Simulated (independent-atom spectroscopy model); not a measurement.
Model calculation of the refractive index n = 1 − δ + i β from Henke atomic scattering factors, independent atoms; the tables cover 30 eV to 30 keV.

The intended calculation: Ba₂Zn₃F₁₀, density 5.334 g/cm³, photon energy 9251.7 eV.

**Question.** This was typed. What does the program do?

```yaml
formula: Ba2Zn3F10
density: 0.5334   # g/cm3
photon_energy: 9251.7   # eV
```

**Answer.** It runs and returns δ = 1.111e-06, β = 6.437e-08. The density was typed ten times too small, and δ and β scale with it. The sound input gives δ = 1.111e-05 and β = 6.437e-07.
